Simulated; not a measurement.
Problem. Each is relaxed and computed with plane-wave PAW PBEsol. Which is the only metal?
A) WC, zinc blende
B) WO3, ReO3 type
C) SnC, wurtzite
D) LaN, zinc blende

Solution. A, WC, zinc blende. WC: metal; SnC: gap 0.96 eV (direct); WO3: gap 0.59 eV (indirect); LaN: gap 1.07 eV (indirect). Typed or built starts, not in the databases checked: WC, zinc blende; SnC, wurtzite; LaN, zinc blende. Not the usual ambient phase: WC, zinc blende. Standing as an ambient phase not checked: WO3, ReO3 type. Unstable at this level: WO3, ReO3 type. All cells were relaxed under the symmetry of their starts (and spin orders); stability against distortions was not tested throughout. Rows with no word on spin ran without spin polarisation. Spin–orbit coupling is left out wherever it is not named.

Potentials: the earlier of the program's two PAW sets. The files were generated under PBE; for other functionals the program regenerates the frozen cores, and for LDA and PBEsol the local potential too.
